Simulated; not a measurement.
Scan of one atom of the cell for SiSe2 (SiS2 type, space group Ibam)

SiSe₂ (SiS2 type, space group Ibam)

```yaml
crystal:
  lattice:
    - [-3.15068, 4.65079, 2.92779]
    - [3.15068, -4.65079, 2.92779]
    - [3.15068, 4.65079, -2.92779]
  atoms:
    - { symbol: Se, position: [0.87171, 0.79484, 0.66655] }
    - { symbol: Se, position: [0.37171, 0.70516, 0.07686] }
    - { symbol: Se, position: [0.62829, 0.29484, 0.92314] }
    - { symbol: Se, position: [0.12829, 0.20516, 0.33345] }
    - { symbol: Si, position: [0.75000, 0.75000, 0.00000] }
    - { symbol: Si, position: [0.25000, 0.25000, 0.00000] }
```

In this cell atom 2 (Se, nearest neighbour Si at 2.289 Å; its periodic images, 5.9 Å or more away, move with it) is moved by s along Cartesian [110], unit vector (0.707, 0.707, 0.000); all other atoms and the cell stay fixed.

Calculation: PBEsol (plane waves to 420 eV, PAW, scalar-relativistic). k mesh 6×6×6 (Γ-centred), Fermi-Dirac smearing 0.05 eV. E stands for the smeared free energy. Stress and pressure are positive under compression. F∥ is the force on the atom along that direction. F⊥ is the part of the force across the line. SiSe2 was relaxed with its symmetry unable to fall. ΔE is measured from the undisplaced structure.

```json
[
 {"s (Å)": "-0.230", "ΔE (eV/cell)": "0.0390", "F∥ (eV/Å)": "0.346", "P (GPa)": "0.05", "|F⊥| (eV/Å)": "0.080"},
 {"s (Å)": "-0.184", "ΔE (eV/cell)": "0.0248", "F∥ (eV/Å)": "0.272", "P (GPa)": "0.06", "|F⊥| (eV/Å)": "0.033"},
 {"s (Å)": "-0.138", "ΔE (eV/cell)": "0.0139", "F∥ (eV/Å)": "0.202", "P (GPa)": "0.06", "|F⊥| (eV/Å)": "0.001"},
 {"s (Å)": "-0.092", "ΔE (eV/cell)": "0.0062", "F∥ (eV/Å)": "0.134", "P (GPa)": "0.05", "|F⊥| (eV/Å)": "0.016"},
 {"s (Å)": "-0.046", "ΔE (eV/cell)": "0.0016", "F∥ (eV/Å)": "0.067", "P (GPa)": "0.03", "|F⊥| (eV/Å)": "0.016"},
 {"s (Å)": "0.000", "ΔE (eV/cell)": "0.0000", "F∥ (eV/Å)": "0.001", "P (GPa)": "0.01", "|F⊥| (eV/Å)": "0.001"},
 {"s (Å)": "0.046", "ΔE (eV/cell)": "0.0015", "F∥ (eV/Å)": "-0.068", "P (GPa)": "-0.03", "|F⊥| (eV/Å)": "0.030"},
 {"s (Å)": "0.092", "ΔE (eV/cell)": "0.0063", "F∥ (eV/Å)": "-0.139", "P (GPa)": "-0.08", "|F⊥| (eV/Å)": "0.077"},
 {"s (Å)": "0.138", "ΔE (eV/cell)": "0.0144", "F∥ (eV/Å)": "-0.215", "P (GPa)": "-0.14", "|F⊥| (eV/Å)": "0.138"},
 {"s (Å)": "0.184", "ΔE (eV/cell)": "0.0261", "F∥ (eV/Å)": "-0.295", "P (GPa)": "-0.21", "|F⊥| (eV/Å)": "0.213"},
 {"s (Å)": "0.230", "ΔE (eV/cell)": "0.0417", "F∥ (eV/Å)": "-0.382", "P (GPa)": "-0.29", "|F⊥| (eV/Å)": "0.300"}
]
```

What the scan shows:

The energy at s = 0.230 Å is 41.7 meV/cell and the force along the line at s = -0.230 Å comes out as 0.346 eV/Å. The force constant k = d²E/ds² at s = 0 (finite differences) is 1.46 eV/Å². Symmetry of the curve: not even: the positive side lies higher at ±0.230 Å. Shape of the curve: a single well with its minimum at or next to zero displacement. Harmonic estimate at the end of the scan: ½ks² = 38.7 meV/cell against the computed 41.7 meV/cell, so the well is stiffer than harmonic there.

The 11 points together took about 7 core-minutes (a rough figure).

(A displaced cell: forces are minus the slopes of the energy, force constants its curvatures, and phonons follow from these.)
